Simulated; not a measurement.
With plane-wave PAW LDA, Nb$_{2}$O$_{5}$ in the monoclinic phase (C2/c; Nb on 8f, O on 8f, O on 4e, O on 8f) relaxes to a = 12.716 Å, b = 4.835 Å, c = 5.487 Å, β = 105.0°. O on 4e has 2 nearest neighbours from 1.90 Å (bent). Against the elements it lies at -2.77 eV/atom, with no fitted shifts.

It is gapped at this level: 2.64 eV (indirect). Electrons at the band edge weigh 0.58, 2.2, 3.2 mₑ (principal values).

The workflow started from a Materials Project entry (that database holds measured and hypothetical structures alike); the Crystallography Open Database files this formula in space group No. 15, but the cells were not matched. Its standing as an ambient phase is unchecked. The LDA relaxation kept the symmetry of its start; whether a distortion lowers the energy is not shown. No spin polarisation was allowed. The references are the lowest solids computed at this level, not always the standard phases (solids in place of the gases). Scalar-relativistic: spin–orbit coupling is off unless named, which matters more the heavier the elements.

Potentials: the later of the program's two PAW sets.
